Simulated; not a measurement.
One crystal and one scan (energy against volume) at two levels, PBE (plane waves to 420 eV, PAW, scalar-relativistic) and r2SCAN (plane waves to 500 eV, PAW, scalar-relativistic), each from its own relaxed cell and on its own mesh. The cell shown is that of PBE.

KNbO₃ (space group R3m)

```
KNbO3
1.0
    2.86849     1.65612     2.35478
   -2.86849     1.65612     2.35478
    0.00000    -3.31224     2.35478
K Nb O
1 1 3
Direct
  0.98756   0.98756   0.98756
  0.50092   0.50092   0.50092
  0.96459   0.47020   0.47020
  0.47020   0.96459   0.47020
  0.47020   0.47020   0.96459
```

This relaxed cell (volume V₀) is scaled evenly in all directions, its shape held. The atoms relax within the cell's symmetry.

The energy includes the smearing's −TS. KNbO3 is run without spin polarisation. KNbO3 was relaxed with its symmetry unable to fall. This rhombohedral structure is the low-temperature phase of KNbO3; at room temperature the crystal is orthorhombic (space group No. 38), and on heating it turns tetragonal (No. 99). With the shape held, the modulus is that of even scaling; a crystal free to change shape is softer. Both scans cover V/V₀ from 0.840 to 1.160.

ΔE (meV/atom), each from the relaxed starting cell of its own level:

```json
[
 {"V/V₀": "0.840", "PBE": "187.1", "r2SCAN": "221.2"},
 {"V/V₀": "0.867", "PBE": "118.4", "r2SCAN": "withheld"},
 {"V/V₀": "0.893", "PBE": "68.8", "r2SCAN": "82.9"},
 {"V/V₀": "0.920", "PBE": "35.1", "r2SCAN": "42.5"},
 {"V/V₀": "0.947", "PBE": "14.2", "r2SCAN": "17.3"},
 {"V/V₀": "0.973", "PBE": "3.2", "r2SCAN": "4.0"},
 {"V/V₀": "1.000", "PBE": "0.0", "r2SCAN": "0.0"},
 {"V/V₀": "1.027", "PBE": "2.7", "r2SCAN": "3.3"},
 {"V/V₀": "1.053", "PBE": "9.9", "r2SCAN": "12.2"},
 {"V/V₀": "1.080", "PBE": "20.6", "r2SCAN": "25.4"},
 {"V/V₀": "1.107", "PBE": "34.0", "r2SCAN": "41.9"},
 {"V/V₀": "1.133", "PBE": "49.3", "r2SCAN": "60.9"},
 {"V/V₀": "1.160", "PBE": "66.1", "r2SCAN": "81.7"}
]
```

Task: Estimate the r2SCAN value at 0.867 from the PBE value there and the ratio of the two levels in the two nearest given rows on that side of the minimum.

Result: At 0.893 and 0.840 the ratio r2SCAN/PBE averages 1.194, which gives 1.194 × 118.4 = 141.4 meV/atom. The calculation gives 141.4 meV/atom, +19.4 % against PBE.

(A scan under strain: stresses follow from slopes of the energy per volume, elastic moduli from its curvatures.)
